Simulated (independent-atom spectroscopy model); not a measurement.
## X-ray reflectivity of Cu / Ta / GaAs

Simulated: specular X-ray reflectivity by Parratt recursion with Névot-Croce roughness and Henke factors; no beam divergence or background; θ is the grazing angle of incidence, not 2θ. Photon energy 8047.8 eV; layers from the top.

```tsv
layer	density (g/cm³)	thickness (nm)	roughness of its top (nm)
Cu	8.22	3.16	0.88
Ta	16.24	43.1	0.68
GaAs	5.32	substrate	0.56
```

(θ (°), log₁₀ R): (0.070, -0.01), (0.090, -0.01), (0.110, -0.01), (0.130, -0.01), (0.150, -0.01), (0.170, -0.01), (0.190, -0.02), (0.210, -0.02), (0.230, -0.02), (0.250, -0.02), (0.270, -0.03), (0.290, -0.03), (0.310, -0.03), (0.330, -0.04), (0.350, -0.04), (0.370, -0.05), (0.390, -0.06), (0.410, -0.08), (0.430, -0.09), (0.450, -0.12), (0.470, -0.17), (0.490, -0.26), (0.510, -0.47), (0.530, -0.75), (0.550, -1.01), (0.570, -1.21), (0.590, -1.56), (0.610, -1.49), (0.630, -1.91), (0.650, -2.21), (0.670, -1.95), (0.690, -2.33), (0.710, -3.53), (0.730, -2.53), (0.750, -2.53), (0.770, -3.17), (0.790, -3.61), (0.810, -3.08), (0.830, -2.99), (0.850, -3.03), (0.870, -3.31), (0.890, -3.90), (0.910, -3.20), (0.930, -2.91), (0.950, -3.09), (0.970, -4.33), (0.990, -3.46), (1.010, -2.93), (1.030, -2.98), (1.050, -3.65)

The reflectivity stays below one half from 0.51° on. Away from its ends the grid shows 6 minima deeper than 0.02 in log₁₀ R, and log₁₀ R is -3.7 at 1.05°.
